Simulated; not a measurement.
SrTiO3:
```xyz
5
Lattice="3.8914 0.0000 0.0000 0.0000 3.8914 0.0000 0.0000 0.0000 3.8914" Properties=species:S:1:pos:R:3 pbc="T T T"
Sr     0.0000     0.0000     0.0000
Ti     1.9457     1.9457     1.9457
O      1.9457     0.0000     1.9457
O      0.0000     1.9457     1.9457
O      1.9457     1.9457     0.0000
```

Cartesian axes are those of the cell as given.

Q: Give the high-frequency dielectric tensor and the Born effective charge tensors of the independent atoms from DFPT, PBEsol in a plane-wave PAW code.

A: 
ε∞:
```
6.31  0.00  0.00
0.00  6.31  0.00
0.00  0.00  6.31
```
Z* of atom 1 (Sr), rows: field, columns: displacement, in e:
```
2.56  0.00  0.00
0.00  2.56  0.00
0.00  0.00  2.56
```
Z* of atom 2 (Ti), rows: field, columns: displacement, in e:
```
7.31  0.00  0.00
0.00  7.31  0.00
0.00  0.00  7.31
```
Z* of atom 3 (O), rows: field, columns: displacement, in e:
```
-2.04   0.00   0.00
 0.00  -5.79   0.00
 0.00   0.00  -2.04
```

Born charges measure polarisation by displacement and can exceed the formal ionic charges by far.

Space group Pm-3m (cubic perovskite). The PBEsol relaxation kept the symmetry of its start. At this level the phase is dynamically unstable (imaginary phonons). No spin polarisation was allowed. Scalar-relativistic: spin–orbit coupling is off unless named, which matters more the heavier the elements.

Potentials: the earlier of the program's two PAW sets. The files were generated under PBE; for other functionals the program regenerates the frozen cores, and for LDA and PBEsol the local potential too.
